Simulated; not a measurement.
Values for one crystal, relaxed and computed with PBEsol (plane waves, PAW); other levels are named.

```yaml
volume_per_atom: 8.23 Å³
electronic_character: metallic (no gap)
debye_temperature_from_the_elastic_constants: 790 K
mechanical_stability: stable (all eigenvalues of C positive)
Density of states at the Fermi level: 1.2 states/eV per atom (mean over ±0.08 eV)
Young's modulus: 379 GPa
hill_bulk_and_shear_moduli: 271 and 150 GPa
```

Which compound is it?
A. CrGe, nearly CsCl type
B. CrC, rock salt
C. Y3Ge5, Fdd2 (Pearson symbol oF64)
D. Ti3AlC, anti-perovskite

B, CrC, rock salt

Space group Fm-3m (rock salt). The first step of the workflow began from a Materials Project structure, measured or hypothetical; the Crystallography Open Database copy checked does not list it. Its standing as an ambient phase is unchecked. The cell was relaxed with PBEsol under the symmetry of its start; whether a distortion lowers the energy is not shown. Spin order of the final state: ferromagnetic, chosen from 3 collinear starts compared on coarse meshes (ties went to the first, and starts can fall back to one state), not a proven ground state. As this level gives no gap, shear constants depend on the k-mesh and smearing (Fermi–Dirac, 0.1 eV here). On the denser mesh and wider smearing of the elastic run this cell carries a stress of 0.7 GPa.

Potentials: the later of the program's two PAW sets.
